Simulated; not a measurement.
# What settings do to one calculation: Cu started on a Sr site in cubic perovskite SrZrO3, 10 atoms, charge −1

unnamed code (PAW, plane waves), atoms fixed. The base input:

```yaml
crystal:
  lattice:
    - [8.260000, 0.000000, 0.000000]
    - [0.000000, 4.130000, 0.000000]
    - [0.000000, 0.000000, 4.130000]
  atoms:
    - { symbol: Sr, position: [0.000169, 0.038995, 0.002699] }
    - { symbol: Cu, position: [0.495300, 0.985415, 0.986212] }
    - { symbol: Zr, position: [0.253745, 0.486453, 0.504135] }
    - { symbol: Zr, position: [0.748214, 0.510535, 0.503159] }
    - { symbol: O, position: [0.239918, 0.539479, 0.002092] }
    - { symbol: O, position: [0.752276, 0.518425, 0.994510] }
    - { symbol: O, position: [0.016070, 0.494837, 0.530342] }
    - { symbol: O, position: [0.506196, 0.498313, 0.532818] }
    - { symbol: O, position: [0.264567, 0.005841, 0.497182] }
    - { symbol: O, position: [0.760375, 0.988212, 0.504848] }
kpoints:
  mp_grid: { grid: [2, 2, 2], shift: [0.5, 0.5, 0.5] }
hamiltonian:
  xc: pbesol
total_charge: -1
scf:
  occupations: { method: fermi_dirac, width: 0.01 }
output:
  forces: true
  eigenvalues: true
  populations: true
  charged_corrections: { epsilon: 30 }
```

Command:

```sh
dft run in.yaml --threads 8 --pin off --max-ram 13300MiB --runs-dir r --events-out ev --progress --plain
```

It converged in 9 iterations and 1.2 s of wall time on 8 threads of an EPYC 7R43 processor, on a host shared with other runs; peak host memory 0.57 GiB; largest force component 2.61 eV/Å. The cutoff was the default, 420 eV. The base isn't a converged reference: it has few k points, and its atoms are unrelaxed. Each run below changes the keys shown and caps the iterations.

```tsv
run	changed	ending	iterations	free energy less the base (meV per atom)	rms change of forces (eV/Å)	change of pressure (GPa)	wall time (s, shared host)
1	mixing beta 1.5, max_iter 90	refused	–	–	–	–	–
2	ecutwfc 300 eV, width 0.1 eV, max_iter 80	converged	9	305.5	0.124	–	0.9 CPU
3	dispersion rvv10, max_iter 60, k points a 2×2×1 mesh centred on Γ	refused	–	–	–	–	–
4	ecutwfc 350 eV, n_extra_bands 1, max_iter 90	converged	11	57.4	0.019	–	1.1 CPU
5	ecutwfc 650 eV, width 2.0 eV, mixing beta 1.5, max_iter 80	refused	–	–	–	–	–
6	dr2_threshold 0.0001, max_iter 90	converged	7	0.0	0.000	–	1.2 CPU
7	mixing beta 0.6, n_extra_bands 60, max_iter 50	converged	11	0.0	0.000	–	1.8 CPU
8	max_iter 80, k points a 2×2×2 mesh centred on Γ	converged	10	104.7	0.783	–	1.2 CPU
```

Q: Which changes leave the result alone, and which of the same physical model moves the forces most?

A: The forces move by under 0.002 eV/Å in runs 6, 7. Run 8 (max_iter 80, k points a 2×2×2 mesh centred on Γ) moves them most among the runs with the same functional, charge and dispersion term, by 0.783 eV/Å.

Q: Why did some runs give no result?

A: - run 1: invalid value for `scf.mixing.beta`: must be finite and in (0, 1]; got 1.5
- run 3: inconsistent input (hamiltonian.dispersion, hamiltonian.xc): `dispersion: rvv10` has no transferable b for PBE exchange — Sabatini et al. (2013) fitted b=6.3 to rPW86, and the PBE refits of Peng & Perdew (2017) are task-dependent (b=6.6 S22 / b=10.0 layered). …
- run 5: invalid value for `scf.mixing.beta`: must be finite and in (0, 1]; got 1.5
